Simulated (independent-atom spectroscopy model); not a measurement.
Calculated for a thin film: kinematic factor at the mean atomic weight, Rutherford cross section in the laboratory frame with L'Ecuyer screening, area = atoms × cross section. Energy loss, isotope splitting and nuclear resonances are left out, resolution is ideal, and atoms about as light as the ion give no peak. Conditions: 0.3 MeV ¹H ions, scattering angle 170°.

Q: Which composition gives this spectrum?

| energy (keV) | relative intensity |
| --- | --- |
| 225.4 | 2.5 |
| 233.6 | 3.3 |
| 260.2 | 10.2 |
| 292.2 | 100.0 |

In this model the signal per atom, relative to the largest, is 0.0127 for the peak at 225.4, 0.0166 for the peak at 233.6, 0.0511 for the peak at 260.2, 1.00 for the peak at 292.2.

A. Eu₂SiN₂O
B. EuSi₂N₂O₂
C. Eu₂Si₄NO₄
D. Eu₃Si₆N₄O₉

A: B. Assignments: 225.4 N, 233.6 O, 260.2 Si, 292.2 Eu. Intensity over signal per atom gives N 2.5/0.0127 ≈ 200, O 3.3/0.0166 ≈ 200, Si 10.2/0.0511 ≈ 200, Eu 100.0/1.00 ≈ 100, in the ratio 2 : 2 : 2 : 1.
